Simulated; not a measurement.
## CaLaN₂: forces and stress

Structure: CaLaN₂ in a generated model structure, strained or displaced out of its symmetry, 4 atoms, 19.66 Å³ an atom.

```
Ca N La
1.0
     4.20658    0.07653    0.10350
     0.07653    4.33636   -0.05293
     0.10350   -0.05293    4.31605
Ca N La
1 2 1
Direct
  0.08744 0.07685 0.20382
  0.07141 0.59344 0.75860
  0.57855 0.08178 0.75235
  0.58655 0.60116 0.23584
```

Calculated by all-electron LAPW (development build of 0.2): PBE, scalar-relativistic, point nuclei, basis target 0.025 meV an atom. Sampling: 2×2×2 (shift 0.5, 0.5, 0.5) k-points, Fermi–Dirac smearing of 0.15 eV. No spin polarisation. With so few k-points the values aren't converged over the zone. Atoms are numbered as listed.

**Question.** What forces and stress does this run give?

**Answer.** 
Forces (eV/Å): Ca1 (0.031, 0.547, -0.926); N2 (-0.182, -0.008, 0.767); N3 (-0.070, -0.074, 0.563); La4 (0.221, -0.466, -0.404).

Stress tensor (GPa, compression positive), pressure -11.98 GPa:
```
  5.97  -0.57   3.19
 -0.57   7.81  -1.43
  3.19  -1.43 -49.72
```

Run time: the PBE single point behind this (4 atoms in its input) needed 36 s (wall time) on one thread (processor not recorded). The command was `dft run in.yaml --backend cpu --pin off --plain --threads 1 --events-out e.ndjson --runs-dir o`. The host was shared, so the time is rough.
